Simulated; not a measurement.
Nb (bcc, W type)

```xyz
2
Lattice="-3.2482 3.2482 3.2482 1.6241 -1.6241 1.6241 1.6241 1.6241 -1.6241" Properties=species:S:1:pos:R:3 pbc="T T T"
Nb     0.0000     0.0000     0.0000
Nb    -1.6241     1.6241     1.6241
```

The atoms are displaced by Q × the pattern below (from a DFPT mode at N = (0.5, 0.0, 0.0), largest move 1; Q in Å), at fixed cell. (q is in reciprocal vectors of the primitive cell; the cell shown is doubled to hold the pattern.)

```csv
atom,x,y,z
Nb1,1.000,0.000,0.000
Nb2,-1.000,0.000,0.000
```

Method: LDA (plane waves to 420 eV, PAW, scalar-relativistic). k mesh 19×19×19 (Γ-centred), Fermi-Dirac smearing 0.05 eV. With partly filled bands, energies and forces of such displacements shift with the k mesh and the smearing. Nb is run without spin polarisation. Nb was relaxed with its symmetry unable to fall. The relaxation of Nb began in P-1 and ended in this group.

```tsv
Q (Å)	−dE/dQ from forces (eV/Å)
-0.280	2.684
-0.233	2.515
-0.187	2.369
-0.140	2.056
-0.093	1.576
-0.047	0.883
0.000	0.000
0.047	-0.883
0.093	-1.576
0.140	-2.056
0.187	-2.369
0.233	-2.515
0.280	-2.684
```

Problem. What harmonic wavenumber does the curvature at Q = 0 give?

Solution. 169 cm⁻¹. E″ = 19.60 eV/Å², M = Σ mᵢ|uᵢ|² = 185.8 u, ν̃ = 521.5·√(|E″|/M).

(A displaced cell: forces are minus the slopes of the energy, force constants its curvatures, and phonons follow from these.)
